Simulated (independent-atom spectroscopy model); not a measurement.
X-ray reflectivity of Ga₂O₃ / BN / InP / TiO₂ / Si

Simulated: specular X-ray reflectivity by Parratt recursion with Névot-Croce roughness and Henke factors; no beam divergence or background; θ is the grazing angle of incidence, not 2θ. Photon energy 8047.8 eV; layers from the top.

| layer | density (g/cm³) | thickness (nm) | roughness of its top (nm) |
| --- | --- | --- | --- |
| Ga₂O₃ | 5.22 | 1.74 | 0.58 |
| BN | 1.88 | 18.6 | 0.58 |
| InP | 4.35 | 6.19 | 0.21 |
| TiO₂ | 4.04 | 1.63 | 0.31 |
| Si | 2.33 | substrate | 0.21 |

(θ (°), log₁₀ R): (0.080, 0.00), (0.110, -0.01), (0.140, -0.01), (0.170, -0.01), (0.200, -0.03), (0.230, -0.31), (0.260, -0.69), (0.290, -0.50), (0.320, -0.68), (0.350, -1.30), (0.380, -2.24), (0.410, -1.42), (0.440, -1.28), (0.470, -1.45), (0.500, -1.91), (0.530, -2.67), (0.560, -2.50), (0.590, -2.27), (0.620, -2.28), (0.650, -2.30), (0.680, -2.26), (0.710, -2.27), (0.740, -2.47), (0.770, -3.00), (0.800, -3.35), (0.830, -2.72), (0.860, -2.46), (0.890, -2.46), (0.920, -2.68), (0.950, -3.21), (0.980, -3.76), (1.010, -3.24), (1.040, -3.00), (1.070, -3.00), (1.100, -3.15), (1.130, -3.32), (1.160, -3.40), (1.190, -3.51), (1.220, -3.77), (1.250, -4.02)

The reflectivity stays below one half from 0.23° on. Away from its ends the grid shows 6 minima deeper than 0.02 in log₁₀ R, and log₁₀ R is -4.0 at 1.25°.
